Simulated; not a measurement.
FeSb2: which magnetic state is lowest?

The calculation used an electronic-structure code, DFT PBE, scalar-relativistic, plane waves, PAW.

```
Fe Sb
1.0
     5.83280    0.00000    0.00000
     0.00000    6.53760    0.00000
     0.00000    0.00000    3.19730
Fe Sb
2 4
Direct
  0.00000 0.00000 0.00000
  0.50000 0.50000 0.50000
  0.18800 0.35700 0.00000
  0.81200 0.64300 0.00000
  0.68800 0.14300 0.50000
  0.31200 0.85700 0.50000
```

```json
{"plane-wave cutoff": "420 eV", "Γ-centred k-mesh": "6×6×12", "occupation rule": "Gaussian smearing, 0.1 eV", "list of starting moments (μB, in atom order)": "5 5 0 0 0 0", "check for lower electronic states after the SCF": "off"}
```

All runs keep this geometry, which isn't relaxed for the lowest state (largest force there 0.261 eV/Å, pressure 1.4 GPa); relaxing each order can shift differences of a few meV. Signs run over the atoms with starting moments. Site moments are spin moments in atom-centred spheres that scale with the neighbour distance. The states are those that the runs reached from these starts; a lower one can exist.

Order the starts by the energy of the state that they reach, lowest first.
A. no spin
B. large parallel starting moments
C. antiferromagnetic in the cell, signs +-

C (0.00 meV/atom), A (0.51 meV/atom), B (8.75 meV/atom).

```
                                  start ends energy above lowest (meV/atom) site moments (μB) gap on mesh (eV) P (GPa)
                                no spin non-magnetic                            0.51      none over 0.05             metal     -0.7
        large parallel starting moments ferromagnetic                            8.75       Fe +0.88 (×2) metal      0.6
antiferromagnetic in the cell, signs +-  antiferromagnetic                            0.00  Fe +1.25, Fe -1.25             metal      1.4
```

5 further runs of this set didn't finish or converge.

Cost: 3 timed runs behind this (PBE single point; inputs of 6 atoms) took 32 s to 2.6 min of wall time each, on one thread of AMD EPYC 7B13 (Zen 3). Launch command: `dft run input.yaml --threads 1 --pin off --max-ram 2560MiB --backend cpu --events-out ev --progress --plain --runs-dir out`. The hosts were shared with other jobs. The program was a development build.
